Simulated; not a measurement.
Q: Ti$_{2}$N (anti-rutile, P4_2/mnm) is relaxed with plane-wave PAW PBE. What lattice parameters of the conventional cell result?

A: a = 4.953 Å, c = 3.034 Å.

Q: Give the free coordinates with the occupied sites.

A: In one choice of origin and axes:

```csv
atom,site,symmetry,x,y,z
Ti,4f,m.2m,0.2971,0.2971,0.0000
N,2a,m.mm,0.0000,0.0000,0.0000
```

Q: Is it a metal or does it have a gap at this level?

A: No gap at this level.

The first step of the workflow began from a Materials Project structure, measured or hypothetical; the Crystallography Open Database files this formula in space group No. 136, but the cells were not matched. Whether it is the stable phase at ambient conditions was not checked. Symmetry was held in the PBE relaxation; whether a distortion lowers the energy is not shown. No spin polarisation was allowed.

Potentials: the later of the program's two PAW sets.
